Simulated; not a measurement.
Clean, relaxed (111) surface of GaN, space group F-43m (No. 216) (top face towards +c; atoms held fixed, by place in the list: 1, 2, 3):

```xyz
6
Lattice="3.1807 0.0000 0.0000 -1.5904 2.7546 0.0000 0.0000 0.0000 22.8434" Properties=species:S:1:pos:R:3 pbc="T T T"
N     0.0000    0.0000    8.5000
Ga    0.0000    1.8364    9.1493
N     0.0000    1.8364   11.0971
Ga    1.5904    0.9182   11.6341
N     1.5904    0.9182   13.7458
Ga    0.0000    0.0000   14.2748
```

Level of theory: DFT PBEsol, scalar-relativistic, plane waves, PAW. Cutoff 420 eV; k points 9×9×1 on the computed 6-atom cell (Γ-centred); Gaussian smearing, width 0.05 eV; no spin polarisation. The cell repeats along c with a dipole correction in the vacuum.

With the adsorbate the run is spin-polarised, so any moments that the slab's own atoms take up count into E_ads.

O (atom) is adsorbed on the top face, one adsorbate per 8.8 Å², and relaxed from 3 starting sites (fractions of a and b). The adsorption energy is E(slab + adsorbate) − E(slab) − E(free adsorbate, spin-polarised where open-shell). Heights count from the highest slab atom after relaxation. Δφ is the top face's. Δp counts per cell along +c. Bonded neighbours lie within 1.25 times the sum of covalent radii (1.35 for H) and, on that scale, within 12 % of the closest. With the adsorbate the cell is lengthened along c to keep the vacuum.

```json
{"start": "top (Ga) at (0.00, 0.00)", "ends at": "(0.00, 0.00), 1 bonded neighbour (Ga)", "E_ads (eV)": "-3.65", "height (Å)": "1.84", "shortest contact": "O–Ga 1.83 Å", "Δφ (eV)": "+5.51", "Δp (e·Å)": "-0.329"}
{"start": "hollow (N-N-N) at (0.33, 0.67)", "ends at": "(0.33, 0.67), 3 bonded neighbours (Ga), largest slab move 0.6 Å", "E_ads (eV)": "-4.45", "height (Å)": "0.76", "shortest contact": "O–Ga 1.99 Å", "Δφ (eV)": "+3.73", "Δp (e·Å)": "-0.243"}
{"start": "bridge (N-N) at (0.17, 0.33)", "ends at": "(0.00, 0.00), 1 bonded neighbour (Ga)", "E_ads (eV)": "-3.65", "height (Å)": "1.84", "shortest contact": "O–Ga 1.83 Å", "Δφ (eV)": "+5.51", "Δp (e·Å)": "-0.329"}
```

Among the sites tried, the lowest end comes from the hollow (N-N-N) at (0.33, 0.67) start; other sites may lie lower.

Each end is the local minimum or symmetric point that its start leads to. This ideal cut is polar: the work functions of its two faces differ by 4.2 eV. Real polar faces reconstruct or get covered, and then bind electron donors or acceptors far more weakly. The slab is only 5.8 Å thick, so the energies aren't converged with thickness.

For at least one of the starts the bottom face's work function also shifts by over 0.1 eV: the slab is too thin to screen the adsorbate, so the work functions aren't converged with thickness.

Spin polarisation was left out for GaN (a zero moment there is imposed), and a magnetic state may lie lower.

The reference crystal is the zinc-blende form of GaN, which isn't its usual structure.

Wall times, where recorded: PBEsol cell relaxation (2 atoms), 3.1 s on 2 threads; PBEsol single point, 2.3 min on 4 threads; PBEsol relaxation (4 runs, 6 to 7 atoms), 28 s to 11 min each on one thread. They ran on AMD EPYC 7R43 (Zen 3) or Intel Xeon 6975P-C (Granite Rapids), where recorded. Launch command of the longest: `dft run input.yaml --threads 1 --pin off --max-ram 2560MiB --backend cpu --events-out ev --progress --plain --runs-dir out`. The times give a sense of scale, and aren't a controlled comparison. Some hosts were shared, and the program was a development build.
